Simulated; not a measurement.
### Question
Monolayer W2CF2 (M2XT2 MXene (hcp sites)-type, P-3m1 in the vacuum cell, 5 atoms) is relaxed with r²SCAN+D4 in a plane-wave PAW code. What in-plane lattice and thickness result?

### Answer
a = 2.939 Å; 5.50 Å between the outermost nuclei.

Electronic character: metallic. Work function: 5.18 eV. Gap with spin–orbit coupling: none. Bader charges: F -0.72, W +1.50, C -1.57 e.

The layer was typed in or built on a layer type; whether it exists free-standing was not checked. The cell was relaxed with r²SCAN+D4 under the symmetry of its start; its stability against distortions is not shown here. The run is not spin-polarised. No Hubbard U is applied. Spin–orbit coupling is left out wherever it is not named.

Potentials: the later of the program's two PAW sets.
